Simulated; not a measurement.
Mn₃ZnN:
```xyz
5
Lattice="3.9515 0.0000 0.0000 0.0000 3.9515 0.0000 0.0000 0.0000 3.9515" Properties=species:S:1:pos:R:3 pbc="T T T"
Mn     1.9758     0.0000     1.9758
Mn     0.0000     1.9758     1.9758
Mn     1.9758     1.9758     0.0000
Zn     0.0000     0.0000     0.0000
N      1.9758     1.9758     1.9758
```
The run is spin-polarised.

This is the r²SCAN-relaxed structure.

Question: All from DFT-r²SCAN with PAW potentials, unless another level is named. Predict the magnetic order.

Answer: ferromagnetic, among the collinear orders compared. Experimentally, Mn₃ZnN orders as a non-collinear (triangular) antiferromagnet, a state that was not tried here.

Space group Pm-3m (anti-perovskite). The first step of the workflow began from a Materials Project structure, measured or hypothetical; the Crystallography Open Database files this formula in space group No. 221, but the cells were not matched. Its standing as an ambient phase is unchecked. The cell was relaxed with r²SCAN under the symmetry of its start; its stability against distortions is not shown here. Spin order of the final state: ferromagnetic, chosen from 4 collinear starts compared on coarse meshes (ties went to the first, and starts can fall back to one state), not a proven ground state. Other orbital occupations within this spin state were not tried. No Hubbard U is applied. For itinerant 3d metals, meta-GGAs of the SCAN family and hybrids are commonly reported to give too large moments.

Potentials: the later of the program's two PAW sets.
